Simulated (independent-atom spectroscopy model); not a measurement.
## X-ray reflectivity of La / TiSi₂ / Al / Si

Calculated: specular X-ray reflectivity by Parratt recursion with Névot-Croce roughness and Henke factors; no beam divergence or background; θ is the grazing angle of incidence, not 2θ. Photon energy 8047.8 eV; layers from the top.

```csv
layer,density (g/cm³),thickness (nm),roughness of its top (nm)
La,5.76,9.68,0.77
TiSi₂,3.86,10.8,0.89
Al,2.57,1.77,0.5
Si,2.33,substrate,0.28
```

(θ (°), log₁₀ R): (0.090, -0.05), (0.130, -0.07), (0.170, -0.10), (0.210, -0.14), (0.250, -0.22), (0.290, -0.39), (0.330, -0.77), (0.370, -1.07), (0.410, -1.15), (0.450, -1.41), (0.490, -1.91), (0.530, -2.41), (0.570, -2.34), (0.610, -2.34), (0.650, -2.58), (0.690, -2.88), (0.730, -2.83), (0.770, -2.72), (0.810, -2.78), (0.850, -3.06), (0.890, -3.52), (0.930, -3.78), (0.970, -3.62), (1.010, -3.60), (1.050, -3.82), (1.090, -4.19), (1.130, -4.19), (1.170, -3.96), (1.210, -3.91), (1.250, -4.07), (1.290, -4.47), (1.330, -4.99), (1.370, -4.85), (1.410, -4.65), (1.450, -4.72), (1.490, -5.09), (1.530, -5.72), (1.570, -5.35), (1.610, -5.02), (1.650, -5.00), (1.690, -5.25), (1.730, -5.91), (1.770, -6.57), (1.810, -5.75), (1.850, -5.57), (1.890, -5.73), (1.930, -6.33), (1.970, -7.74), (2.010, -6.22), (2.050, -5.94)

The reflectivity stays below one half from 0.29° on. Away from its ends the grid shows 8 minima deeper than 0.02 in log₁₀ R, and log₁₀ R is -5.9 at 2.05°.
